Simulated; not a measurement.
Polymorphs of SiC, each relaxed with DFT-r²SCAN with PAW potentials:

A: P6_222, a = b = 3.0726 Å, c = 7.0394 Å, α = β = 90.00°, γ = 120.00°

B: 6H polytype (P6_3mc), a = b = 3.0785 Å, c = 15.1070 Å, α = β = 90.00°, γ = 120.00°

C: Pnma, a = 5.7874 Å, b = 3.1248 Å, c = 5.1833 Å, α = β = γ = 90.00°

D: rock salt (Fm-3m), a = 4.028 Å, b = 4.028 Å, c = 4.028 Å, α = 90.00°, β = 90.00°, γ = 90.00°

### Question
Order them by energy per atom at 0 K (lowest first) at the level r²SCAN.

### Answer
B (+0 meV/atom), C (+203 meV/atom), A (+641 meV/atom), D (+824 meV/atom)

### Question
Give each one's gap.

### Answer
A 1.18 eV; B 2.39 eV; C 3.02 eV; D no gap.

Typed or built starts, not in the databases checked: A; C. Not among the usual ambient phases: A; C; D (6H is one of the common polytypes). All cells were relaxed under the symmetry of their starts (and spin orders); stability against distortions was not tested throughout.

Energies hold the estimated change up to a 700 eV cutoff; steps of a few meV lie near the error of the meshes.

Potentials: the later of the program's two PAW sets.
